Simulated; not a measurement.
K: stiffness from a series of strains

```
CELL_PARAMETERS angstrom
-2.61800 2.61800 2.61800
2.61800 -2.61800 2.61800
2.61800 2.61800 -2.61800
ATOMIC_POSITIONS crystal
K 0.00000 0.00000 0.00000
```

Conventional cell: a = 5.236 Å, b = 5.236 Å, c = 5.236 Å, α = 90.00°, β = 90.00°, γ = 90.00°.

The cell is a measured one (Crystallography Open Database entry 9011006); the temperature and pressure of the measurement aren't taken into account, and nothing was relaxed.

These are results of DFT, PBEsol, all-electron LAPW, scalar-relativistic, not measurements.

The runs use a Γ-centred 10×10×10 k mesh, Fermi–Dirac smearing of 0.08 eV, basis error target 0.5 meV/atom, no spin polarisation.

The strain is applied along the Cartesian axes of the cell as listed (γ is the engineering shear, twice εxy = εyz = εzx). Fractional coordinates are held (clamped ions).

σ is the change of stress from the unstrained cell, whose pressure is -0.03 GPa (positive in compression); in σ tension is positive, so slopes are stress–strain coefficients at that pressure. In a metal the k mesh adds noise.

Only quantities that a quadratic follows smoothly over the whole series are listed; rougher ones are left out.

```
      γ  σxy (GPa)
-0.0200      -0.05
-0.0100      -0.03
 0.0000       0.00
 0.0200       0.05
```

Fit the series and read off the stiffness at zero strain.

Least-squares fits y = p0 + p1 x + p2 x² to the rows give σxy (GPa): p1 = 2.54, p2 = 4.5. So C44 (clamped ions) = 3 GPa.

One run, at γ = 0.0100, is withheld. Predict its row.

The fits give 0.02; the run gave 0.03.

Cost: 5 timed runs behind this needed 2.6 to 4.2 s of wall time each (median 4 s), on one thread of Arm Neoverse V2 or Intel Xeon Platinum 8488C (Sapphire Rapids). Launch command: `dft run input.yaml --threads 1 --pin off --max-ram 3072MiB --backend cpu --events-out ev --progress --plain --runs-dir out`. The hosts were shared, so the times are rough. The program was a development build.
